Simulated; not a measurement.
The relaxed structure here is a generated cell of Cr: the first start was made by a random draw of sites in a space group, and the end was not matched to a known phase here, so it may be hypothetical. Known forms of Cr include space group No. 229.

A relaxed structure of Cr. Space group Pm-3m (No. 221), simple cubic type. Method: PBEsol (plane waves to 420 eV, PAW, scalar-relativistic).

```cif
data_Cr
_chemical_formula_sum 'Cr1'
_space_group_name_H-M_alt 'P 1'
_space_group_IT_number 1
_cell_length_a 2.30868
_cell_length_b 2.30868
_cell_length_c 2.30868
_cell_angle_alpha 90.000
_cell_angle_beta 90.000
_cell_angle_gamma 90.000
loop_
_space_group_symop_operation_xyz
  'x, y, z'
loop_
_atom_site_label
_atom_site_type_symbol
_atom_site_fract_x
_atom_site_fract_y
_atom_site_fract_z
_atom_site_occupancy
Cr1 Cr 0.00000 0.00000 0.00000 1
```

* **Volume per atom**: 12.31 Å³
* **Band gap**: zero (metallic)
* **Density of states at the Fermi level**: about 1.5 states/eV/atom (0.05 eV Fermi–Dirac broadening, 20×20×20 k-mesh)
* **Magnetic moment**: zero (the starting moments vanished)
* **Shortest distances**: Cr–Cr 2.31 Å
* **k-mesh**: 20×20×20

Band energies at high-symmetry points (eV from the Fermi level; labels of this space group; no spin-orbit coupling), from −5 eV up to 2.3 eV:

```tsv
point	energies
Γ	-3.33 -3.33
X	-3.18 -2.52 -0.71 0.51 0.51
M	-4.83 -1.73 0.97 0.97
R	-3.13 -3.13 -3.13
```

No spin polarisation in the result: the starting moments vanished. A magnetic state may lie lower.

The run could not lose the symmetry of its start, so the end can be a saddle point.
